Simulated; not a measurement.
Task: Monolayer FSi (capped honeycomb (chair)-type, P-3m1 in the vacuum cell, 4 atoms) is relaxed with PBE (plane waves, PAW). What in-plane lattice and thickness result?

Result: a = 3.967 Å; 3.96 Å between the outermost nuclei.

Band gap: 0.68 eV (direct). Valence-band maximum: at Γ. Conduction-band minimum: at Γ. Ionisation potential (Kohn–Sham): 6.44 eV. Electron affinity (Kohn–Sham): 5.76 eV. Electron effective mass, in the valley at Γ: 0.16 mₑ. Hole effective mass, in the valley at Γ: band 1: 0.68 mₑ; band 2: 0.10 mₑ.

The layer was typed in or built on a layer type; whether it exists free-standing was not checked. The PBE relaxation kept the symmetry of its start; whether a distortion lowers the energy is not shown.

Potentials: the earlier of the program's two PAW sets.
